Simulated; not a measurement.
**Sn₃Bi₂O₃: a first pass over candidate cells**

All numbers below come from DFT PBE, scalar-relativistic, plane waves, PAW. The screen uses 420 eV, coarse Γ-centred meshes (up to 0.6 Å⁻¹ on the start cell), Gaussian smearing of 0.15 eV, tolerances of 0.08 eV/Å and 0.8 GPa and 16 steps at most, with the symmetry of each start kept. No spin polarisation. Energies are free energies per atom, good to about 0.1 eV/atom between metallic cells, end volumes are rough, and groups of ends are read at 0.1 Å.

The candidates are structure types from databases with the species swapped, cells proposed by chemical analogy and random cells on Wyckoff sites, with guessed sizes.

```tsv
#	made from	sites	V start (Å³/atom)
1	random sites (P-6m2)	Sn 3k; Bi 2i; O 2i, 1a	22.7
2	random sites (R-3m)	Sn 9e; Bi 6c; O 9d	22.5
3	random sites (R-3m)	Sn 9d; Bi 6c; O 3a, 6c	25.0
4	Ti3Nb3Sn2 cell (R32)	Sn 9e; Bi 6c; O 9d	21.7
5	Nb2Al3Ga3 cell (P-4m2)	Sn 1d, 1a, 1c; Bi 2g; O 2g, 1b	20.1
6	proposed by analogy (Cmcm)	Sn 8f, 4c; Bi 8f; O 8f, 4c	20.7
7	proposed by analogy (P4/nmm)	Sn 2c, 2c, 2c; Bi 2c, 2c; O 2a, 4f	20.7
8	random sites (Pm-3m)	Sn 3d; Bi 1b, 1a; O 3c	24.2
9	Ta2Pd3Ru3 cell (Pmmm)	Sn 1e, 1d, 1b; Bi 2q; O 2t, 1g	22.3
10	random sites (P4/mmm)	Sn 2h, 1c; Bi 2e; O 2f, 1d	24.7
11	random sites (P6/mmm)	Sn 3f; Bi 2d; O 2c, 1b	26.0
12	random sites (I4/mmm)	Sn 4d, 2b; Bi 4c; O 4e, 2a	25.1
13	random sites (P4/mmm)	Sn 1c, 2h; Bi 2e; O 1b, 2h	20.9
14	proposed by analogy (P-3m1)	Sn 2d, 1b; Bi 2d; O 2d, 1a	20.7
15	random sites (P6/mmm)	Sn 2c, 1a; Bi 2d; O 3g	24.3
16	Dy2In3Sn3 cell (Pmmm)	Sn 1g, 1b, 1d; Bi 2q; O 2t, 1e	20.9
17	proposed by analogy (Cmcm)	Sn 8f, 4c; Bi 8f; O 8f, 4c	20.7
18	Li3Ag3Ge2 cell (Pmmm)	Sn 1d, 1e, 1g; Bi 2q; O 2t, 1b	21.3
19	La2Tl3Sn3 cell (Pmmm)	Sn 2t, 1g; Bi 2q; O 1e, 1d, 1b	20.2
20	random sites (P-3m1)	Sn 3e; Bi 2d; O 3f	20.8
```

Problem. Which candidates end lowest after the short relaxation, and how do the others rank?

Solution. The lowest end has space group P4/nmm (No. 129) and 21.8 Å³/atom; only candidate 7 reaches it. The lowest start before relaxing, candidate 7, is that one.

```
 #  E start (eV/atom)  E end (eV/atom)  end group  V end (Å³/atom)       finished  same end as
 7               0.03             0.00     P4/nmm             21.8            yes            -
17               2.09             0.10       Cmcm             22.7            yes            -
14               0.48             0.30      P-3m1             21.6            yes            -
 6               1.84             0.37       Cmcm             24.1  stopped early            -
19               1.30             0.56       Pmmm             19.8            yes            -
 4               1.07             0.60        R32             21.6            yes            -
18               1.20             0.64       Pmmm             21.4            yes            -
 9               1.28             0.64       Pmmm             21.4            yes           18
16               1.21             0.64       Pmmm             21.3            yes           18
 2               1.65             0.66       R-3m             25.5  stopped early            -
20               4.91             0.67      P-3m1             40.2            yes            -
 8               0.92             0.83      Pm-3m             21.2            yes            -
12               2.67             0.85     I4/mmm             22.7            yes            -
13               5.77             0.88     P4/mmm             33.4  stopped early            -
 5               1.09             0.89      P-4m2             20.2            yes            -
15               4.70             0.97     P6/mmm             34.9            yes            -
 3               2.44             1.01       R-3m             25.8  stopped early            -
10               3.41             1.07     P4/mmm             28.9            yes            -
11               4.96             1.48     P6/mmm             34.1  stopped early            -
 1              14.37             1.53      P-6m2             31.9  stopped early            -
```

Energies count from the lowest end; groups are read at 0.1 Å. Cells stopped early, at the step cap or the time limit, are upper bounds. Ends are matched loosely, so a merged end can be a slightly distorted copy, and ends listed apart can be strained forms of one structure.

Weakly bound directions are ill-defined at this level, which has no dispersion term (P4/nmm), and this can change margins and order among such cells. These runs have no spin–orbit coupling, which can matter for Bi. The runs shown took about 23 CPU minutes on Arm Neoverse V2, a shared host. Some types were kept out of the candidates beforehand, so the set may lack a known form.
